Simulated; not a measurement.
A run. Input:

Input:
```yaml
crystal:
  lattice:
    - [0.0, 3.8489371583, 3.8489371583]
    - [3.8489371583, 0.0, 3.8489371583]
    - [3.8489371583, 3.8489371583, 0.0]
  atoms:
    - { symbol: La, position: [0.0, 0.0, 0.0] }
    - { symbol: In, position: [0.75, 0.75, 0.75] }
    - { symbol: Pt, position: [0.8726833013, 0.3757722329, 0.3757722329] }
    - { symbol: Pt, position: [0.3757722329, 0.3757722329, 0.3757722329] }
    - { symbol: Pt, position: [0.3757722329, 0.8726833013, 0.3757722329] }
    - { symbol: Pt, position: [0.3757722329, 0.3757722329, 0.8726833013] }
kpoints:
  mp_grid: { grid: [9, 9, 9] }
hamiltonian:
  xc: r2scan
  pseudopotentials: { paw: { folder: ./paw }, kind: paw }
scf:
  occupations: { method: gaussian, width: 0.1 }
relax:
  f_tol: 0.01
  max_steps: 60
  cell: { stress_tol: 0.015 }
output: { eigenvalues: true }
```

Output (shortened):

```
Pseudopotential: La, paw, valence charge 11
Pseudopotential: In, paw, valence charge 13
Pseudopotential: Pt, paw, valence charge 18
Functional definition: r2SCAN
Crystal: 6 atoms, lattice volume = 114.039 Å³
Basis set: ecut = 500 eV, 2891 PW (Γ), exchange–correlation on 160×160×160 points (64 copies of the dense FFT grid, shifted against one another)
Bands: 58, of which v1, the nominal top of the filled ones, is band 48 counted from 1 (47 counted from 0)
Symmetry: 24 space group operations
Space group: F-43m (ITA 216), of the structure as read, at distance tolerance 4.8e-5 Å
k-points: 35 of 729 (time reversal used)
SCF iter   1: F=—  HF=-62047.748123 eV  |F-HF|=—  |Δ(HF+E_count)|=         —  Δρ=4.53e-1  dr2=4.76e2  dr2_τ=9.23e0  ethr=3.10e-3  ⟨swp⟩=5.0  Hψ=6141  notcnv=0
preconditioner: auto → Kerker (q_TF=auto, 2.651 Å⁻¹)
SCF iter   2: F=—  HF=-62050.002150 eV  |F-HF|=—  |Δ(HF+E_count)|=    2.25e0  Δρ=1.77e-1  dr2=4.49e1  dr2_τ=1.57e1  ethr=3.10e-3  ⟨swp⟩=10.0  Hψ=8038  notcnv=0  defer=51
SCF iter   3: F=—  HF=-62043.439709 eV  |F-HF|=—  |Δ(HF+E_count)|=    6.56e0  Δρ=1.15e-1  dr2=1.86e1  dr2_τ=5.32e-1  ethr=3.10e-3  ⟨swp⟩=5.3  Hψ=4286  notcnv=0  defer=78
SCF iter   4: F=—  HF=-62036.211933 eV  |F-HF|=—  |Δ(HF+E_count)|=    7.23e0  Δρ=3.99e-2  dr2=2.47e0  dr2_τ=1.35e-1  ethr=3.10e-3  ⟨swp⟩=5.8  Hψ=4818  notcnv=0  defer=98
SCF iter   5: F=—  HF=-62035.522067 eV  |F-HF|=—  |Δ(HF+E_count)|=   6.90e-1  Δρ=2.25e-2  dr2=9.25e-1  dr2_τ=1.10e-2  ethr=2.57e-3  ⟨swp⟩=3.7  Hψ=3728  notcnv=0  defer=134
SCF iter   6: F=—  HF=-62035.224794 eV  |F-HF|=—  |Δ(HF+E_count)|=   2.97e-1  Δρ=9.77e-3  dr2=2.04e-1  dr2_τ=2.87e-3  ethr=9.64e-4  ⟨swp⟩=5.2  Hψ=4105  notcnv=0  defer=152
SCF iter   7: F=—  HF=-62035.169225 eV  |F-HF|=—  |Δ(HF+E_count)|=   5.56e-2  Δρ=3.87e-3  dr2=2.94e-2  dr2_τ=2.86e-4  ethr=2.13e-4  ⟨swp⟩=4.2  Hψ=3624  notcnv=0  defer=167
SCF iter   8: F=—  HF=-62035.160146 eV  |F-HF|=—  |Δ(HF+E_count)|=   9.08e-3  Δρ=8.16e-4  dr2=1.32e-3  dr2_τ=1.63e-5  ethr=3.07e-5  ⟨swp⟩=3.3  Hψ=3398  notcnv=0  defer=172
SCF iter  12: F=-62035.159754 eV  HF=-62035.159754 eV  |F-HF|=8.90e-9  |Δ(HF+E_count)|=   4.99e-8  Δρ=2.00e-6  dr2=1.05e-8  dr2_τ=5.36e-10  ethr=1.04e-10  ⟨swp⟩=12.3  Hψ=10007  notcnv=0
SCF 1 converged in 12 iterations: F = -62035.159754 eV  dr2 = 1.05e-8
relax step   1: F+E_penalty+E_count = -62035.15975418 eV  Δ(F+E_penalty+E_count) = +0.000e0 eV  max|allowed force component| = 2.371e-3 eV/Å  Δτ_max = 0.0000 Å  P = -0.037 GPa  Ω = 114.039 Å³  (12 SCF iters, dr2 threshold 1.00e-7 eV, accepted)
Crystal: 6 atoms, lattice volume = 113.965 Å³
iter 1 solved again at ethr=5.28e-8 eV; its pass at ethr=3.10e-3 eV (dr2=5.07e-5 eV) is discarded
SCF iter   1: F=—  HF=-62035.159677 eV  |F-HF|=—  |Δ(HF+E_count)|=         —  Δρ=1.44e-4  dr2=5.28e-5  dr2_τ=9.64e-5  ethr=5.28e-8  ⟨swp⟩=2.8  Hψ=8163  notcnv=0
preconditioner: auto → Kerker (q_TF=auto, 2.651 Å⁻¹)
SCF iter   2: F=—  HF=-62035.159760 eV  |F-HF|=—  |Δ(HF+E_count)|=   8.32e-5  Δρ=4.92e-5  dr2=2.55e-6  dr2_τ=2.36e-6  ethr=5.28e-8  ⟨swp⟩=2.0  Hψ=2770  notcnv=0
SCF iter   3: F=—  HF=-62035.159768 eV  |F-HF|=—  |Δ(HF+E_count)|=   8.23e-6  Δρ=2.69e-5  dr2=1.39e-6  dr2_τ=4.06e-8  ethr=2.65e-9  ⟨swp⟩=2.7  Hψ=3308  notcnv=0
SCF iter   4: F=—  HF=-62035.159768 eV  |F-HF|=—  |Δ(HF+E_count)|=   2.19e-7  Δρ=7.49e-6  dr2=1.92e-7  dr2_τ=2.39e-9  ethr=1.45e-9  ⟨swp⟩=2.1  Hψ=2852  notcnv=0
SCF iter   5: F=—  HF=-62035.159768 eV  |F-HF|=—  |Δ(HF+E_count)|=   3.21e-8  Δρ=1.70e-6  dr2=1.06e-8  dr2_τ=1.27e-10  ethr=2.00e-10  ⟨swp⟩=2.0  Hψ=2812  notcnv=0
SCF iter   6: F=-62035.159768 eV  HF=-62035.159768 eV  |F-HF|=1.16e-10  |Δ(HF+E_count)|=  8.29e-10  Δρ=3.53e-7  dr2=2.60e-10  dr2_τ=2.40e-11  ethr=3.62e-12  ⟨swp⟩=4.1  Hψ=7198  notcnv=0
SCF 2 converged in 6 iterations: F = -62035.159768 eV  dr2 = 2.60e-10
relax step   2: F+E_penalty+E_count = -62035.15976767 eV  Δ(F+E_penalty+E_count) = -1.349e-5 eV  max|allowed force component| = 2.993e-3 eV/Å  Δτ_max = 0.0003 Å  P = +0.068 GPa  Ω = 113.965 Å³  energy of the carried Pulay correction = +2.105e-5 eV  (6 SCF …
Crystal: 6 atoms, lattice volume = 114.012 Å³
iter 1 solved again at ethr=2.10e-8 eV; its pass at ethr=3.10e-3 eV (dr2=2.02e-5 eV) is discarded
SCF iter   1: F=—  HF=-62035.159730 eV  |F-HF|=—  |Δ(HF+E_count)|=         —  Δρ=9.12e-5  dr2=2.12e-5  dr2_τ=3.57e-5  ethr=2.10e-8  ⟨swp⟩=2.9  Hψ=8182  notcnv=0
preconditioner: auto → Kerker (q_TF=auto, 2.651 Å⁻¹)
SCF iter   2: F=—  HF=-62035.159762 eV  |F-HF|=—  |Δ(HF+E_count)|=   3.27e-5  Δρ=3.10e-5  dr2=1.00e-6  dr2_τ=9.59e-7  ethr=2.10e-8  ⟨swp⟩=2.0  Hψ=2766  notcnv=0
SCF iter   3: F=—  HF=-62035.159766 eV  |F-HF|=—  |Δ(HF+E_count)|=   3.51e-6  Δρ=1.69e-5  dr2=5.48e-7  dr2_τ=1.58e-8  ethr=1.05e-9  ⟨swp⟩=2.7  Hψ=3313  notcnv=0
SCF iter   4: F=—  HF=-62035.159766 eV  |F-HF|=—  |Δ(HF+E_count)|=   8.34e-8  Δρ=5.78e-6  dr2=1.02e-7  dr2_τ=1.35e-9  ethr=5.71e-10  ⟨swp⟩=2.6  Hψ=2917  notcnv=0
SCF iter   5: F=—  HF=-62035.159766 eV  |F-HF|=—  |Δ(HF+E_count)|=   1.70e-8  Δρ=1.28e-6  dr2=6.04e-9  dr2_τ=5.03e-11  ethr=1.06e-10  ⟨swp⟩=2.0  Hψ=2907  notcnv=0
SCF iter   6: F=—  HF=-62035.159766 eV  |F-HF|=—  |Δ(HF+E_count)|=  6.48e-10  Δρ=2.46e-7  dr2=1.26e-10  dr2_τ=1.19e-11  ethr=6.29e-12  ⟨swp⟩=2.0  Hψ=3141  notcnv=0
SCF iter   7: F=—  HF=-62035.159766 eV  |F-HF|=—  |Δ(HF+E_count)|=  1.46e-11  Δρ=8.61e-8  dr2=1.64e-11  dr2_τ=5.22e-13  ethr=1.00e-12  ⟨swp⟩=1.2  Hψ=2036  notcnv=0
SCF iter   8: F=-62035.159766 eV  HF=-62035.159766 eV  |F-HF|=7.28e-12  |Δ(HF+E_count)|=  1.46e-11  Δρ=2.03e-8  dr2=7.85e-13  dr2_τ=2.12e-14  ethr=1.00e-12  ⟨swp⟩=5.0  Hψ=8358  notcnv=0
SCF 3 converged in 8 iterations: F = -62035.159766 eV  dr2 = 7.85e-13
relax step   3: F+E_penalty+E_count = -62035.15976582 eV  Δ(F+E_penalty+E_count) = -1.164e-5 eV  max|allowed force component| = 1.233e-4 eV/Å  Δτ_max = 0.0001 Å  P = +0.001 GPa  Ω = 114.012 Å³  energy of the carried Pulay correction = +7.588e-6 eV  (8 SCF iters, accepted)
Crystal: 6 atoms, lattice volume = 114.012 Å³
iter 1 solved again at ethr=1.00e-7 eV; its pass at ethr=3.10e-3 eV (dr2=9.65e-5 eV) is discarded
SCF iter   1: F=—  HF=-62035.159758 eV  |F-HF|=—  |Δ(HF+E_count)|=         —  Δρ=9.69e-7  dr2=5.02e-10  dr2_τ=6.94e-10  ethr=1.00e-7  ⟨swp⟩=3.0  Hψ=11727  notcnv=0
preconditioner: auto → Kerker (q_TF=auto, 2.651 Å⁻¹)
SCF iter   2: F=—  HF=-62035.159759 eV  |F-HF|=—  |Δ(HF+E_count)|=   1.10e-6  Δρ=5.00e-7  dr2=3.16e-10  dr2_τ=1.93e-10  ethr=1.00e-12  ⟨swp⟩=3.9  Hψ=5701  notcnv=0
SCF iter   3: F=—  HF=-62035.159759 eV  |F-HF|=—  |Δ(HF+E_count)|=  4.37e-11  Δρ=2.75e-7  dr2=6.56e-11  dr2_τ=2.62e-11  ethr=1.00e-12  ⟨swp⟩=1.0  Hψ=2030  notcnv=0
SCF iter   4: F=-62035.159759 eV  HF=-62035.159759 eV  |F-HF|=0.00e0  |Δ(HF+E_count)|=  5.09e-11  Δρ=5.21e-8  dr2=5.43e-13  dr2_τ=7.71e-13  ethr=1.00e-12  ⟨swp⟩=5.4  Hψ=9923  notcnv=0
SCF 4 converged in 4 iterations: F = -62035.159759 eV  dr2 = 5.43e-13
relax step   4: F+E_penalty+E_count = -62035.15975868 eV  Δ(F+E_penalty+E_count) = +7.142e-6 eV  max|allowed force component| = 1.236e-4 eV/Å  Δτ_max = 0.0000 Å  P = +0.001 GPa  Ω = 114.012 Å³  stress off target by 5.04e-4 GPa  SCF on the basis re-selected at …
basis re-selected at this cell: Δ(F+E_penalty+E_count) = +7.142e-6 eV, ΔP =  0.000 GPa vs the last step
the relaxation is at rest under the 24 symmetry operations that the run kept from its start: a minimum is not shown …
SCF converged after 4 iterations
Stability not checked: this state was not tested for a lower state beside it, because too few of the mixer's solves of this state at the end of the SCF gave a …
Free energy (F): -62035.159759 eV
Harris-Foulkes:  -62035.159759 eV  (|F-HF|=0.00e0)
Internal energy: -62035.146446 eV  (E = F + TS)
E sigma→0 (E₀):  -62035.153103 eV
Entropy (-TS):   -0.013312 eV (-2.219 meV/atom)
Fermi energy:    18.387852 eV
--- Per-component energies (eV) ---
  E_band       = -829.403398
  E_kinetic    = 2799.085041
  E_local      = -8935.382250  (includes V_loc(G=0)·N_el)
  E_nonlocal   = 1234.763603
  E_hartree    = 3560.887788
  E_xc         = -1151.884359
  E_vxc        = -1458.947553  (∫ρ·V_xc dr)
  E_paw        = -47713.669596  (= ΣΔE_a)
  E_vpaw       = -1685.743438  (= ΣTr[D̂ρ^β])
  E_aug_tail   = 0.002855  (compensation charges beyond the density's cutoff)
  E_vtau       = 95.042738  (kinetic-family band-sum trace: ∫τ·v_τ [+ j·A + Jᵃ·Aᵃ] dr)
  E_ewald      = -11829.056832
  E_core_change = 0.107305  (= ΣΔE_core)
  E_smearing   = -0.013312  (= −TS)
  E_closure    = 0.000000  (closes the sum)
  Σ components = -62035.159759   (vs F -62035.159759, Δ=0.00e0)
  [band-id]    e_kinetic+e_local+e_nonlocal+2·e_hartree+e_vxc+e_vpaw+e_augmentation_tail+e_vtau = -829.403429   (vs E_band -829.403398, Δ=-3.07e-5)
--- Forces (eV/Å), atoms counted from 1 ---
  atom   1  La     0.00000000     0.00000000     0.00000000
  atom   2  In     0.00000000     0.00000000     0.00000000
  atom   3  Pt    -0.00012361     0.00012361     0.00012361
  atom   4  Pt    -0.00012361    -0.00012361    -0.00012361
  atom   5  Pt     0.00012361    -0.00012361     0.00012361
  atom   6  Pt     0.00012361     0.00012361    -0.00012361
  max |Σ_I F_I| component: 1.46e-16 eV/Å
--- Stress (GPa, compression-positive) ---
        0.000504       0.000000       0.000000
        0.000000       0.000504       0.000000
        0.000000       0.000000       0.000504
  P = ⅓ Tr σ = 0.0005 GPa (0.005 kbar)
--- Band table (eV; the first three rows and the last of 35) ---
  k-point 0: bands = ["-82.1487", "-82.1152", "-82.1152", "-82.1152", "-36.1273", "-35.8160", "-35.8160", "-35.8160", "-35.7011", "-35.7011", "-35.5332", "-35.5332", "-35.5332", "-35.5192", "-35.5192", "-35.5192", "-15.0671", "1.3966", "1.3966", "1.3966", …
  k-point 1: bands = ["-82.1479", "-82.1159", "-82.1152", "-82.1152", "-36.1174", "-35.8147", "-35.8117", "-35.8117", "-35.6988", "-35.6988", "-35.5453", "-35.5360", "-35.5360", "-35.5233", "-35.5233", "-35.5192", "-15.0665", "1.3892", "1.3990", "1.3990", …
  k-point 2: bands = ["-82.1459", "-82.1180", "-82.1152", "-82.1152", "-36.0906", "-35.8099", "-35.8006", "-35.8006", "-35.6909", "-35.6909", "-35.5786", "-35.5515", "-35.5515", "-35.5273", "-35.5273", "-35.5192", "-15.0650", "1.3726", "1.4048", "1.4048", …
  k-point 34: bands = ["-82.1346", "-82.1293", "-82.1152", "-82.1152", "-35.9473", "-35.8878", "-35.7366", "-35.7302", "-35.6796", "-35.6608", "-35.6366", "-35.6224", "-35.5849", "-35.5576", "-35.5537", "-35.5502", "-15.0607", "1.3666", "1.4095", "1.4148", …
--- Relaxed structure (3 steps of the walk, 2 accepted, 1 SCFs on fresh bases) ---
  F+E_penalty+E_count = -62035.15975868 eV   max|allowed force component| = 1.236e-4 eV/Å   (the final SCF, on the basis selected at the relaxed cell)
  cell:  # Å, volume = 114.0123 Å³
    - [0.0, 3.848639746950931, 3.848639746950931]
    - [3.848639746950931, 0.0, 3.848639746950931]
    - [3.848639746950931, 3.848639746950931, 0.0]
  atoms:
    - { symbol: La, position: [0.0, 0.0, 0.0] }
    - { symbol: In, position: [0.75, 0.75, 0.75] }
    - { symbol: Pt, position: [0.8727099279284118, 0.3757633573571962, 0.37576335735719624] }
    - { symbol: Pt, position: [0.3757633573571962, 0.3757633573571962, 0.3757633573571962] }
    - { symbol: Pt, position: [0.3757633573571962, 0.8727099279284118, 0.37576335735719624] }
    - { symbol: Pt, position: [0.3757633573571962, 0.3757633573571962, 0.8727099279284118] }
```

Cost: about 5 core-minutes (a rough figure) on shared cores.

The first step of the workflow began from a Materials Project structure, measured or hypothetical; the Crystallography Open Database copy checked does not list it. With La and In taken as one species the cell has the higher symmetry Fd-3m, so it may be an ordered model of a mixed-site phase. Its standing as an ambient phase is unchecked. Symmetry was held in the r²SCAN relaxation; its stability against distortions is not shown here. The run is not spin-polarised. Spin–orbit coupling is left out wherever it is not named.

Potentials: the earlier of the program's two PAW sets. The files were generated under PBE; for other functionals the program regenerates the frozen cores, and for LDA and PBEsol the local potential too.

The program is a plane-wave DFT code.
